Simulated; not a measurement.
## Two-dimensional VAs₄Ge₂, first-principles data

VAs4Ge2:
```
CELL_PARAMETERS angstrom
      3.72048     0.00000     0.00000
     -1.86024     3.22203     0.00000
      0.00000     0.00000    46.00000
ATOMIC_POSITIONS crystal
  As 0.33333 0.66667 0.39074
  Ge 0.66667 0.33333 0.41610
  As 0.66667 0.33333 0.46946
  V  0.00000 0.00000 0.50000
  As 0.66667 0.33333 0.53054
  Ge 0.66667 0.33333 0.58390
  As 0.33333 0.66667 0.60926
```
The run is spin-polarised; directions of the spins, atom by atom: 0 0 0 ↑ 0 0 0.
The layer is periodic in x and y and isolated along z.

Method: plane-wave PAW PBE. Lattice and atoms are relaxed at this level; other levels are named.

Structure:

| Item | Result |
|---|---|
| In-plane lattice | a = 3.720 Å |
| Distance between the outermost nuclei | 10.05 Å |

Electronic structure:

| Property | Value |
|---|---|
| Electronic character | metallic |
| Work function | 4.98 eV |

Magnetism:

| Quantity | Value |
|---|---|
| Magnetic order | ferromagnetic |
| Net moment | 0.14 μB per atom |

Space group P-6m2 (MA2Z4 (prismatic core, outer Z over the empty site)-type). The layer was typed in or built on a layer type; whether it exists free-standing was not checked. Symmetry was held in the PBE relaxation; whether a distortion lowers the energy is not shown. Spin order of the final state: ferromagnetic, chosen from 2 collinear starts compared on coarse meshes (ties went to the first, and starts can fall back to one state), not a proven ground state. A small band overlap can be real or an error of a semilocal functional.

Potentials: the later of the program's two PAW sets.
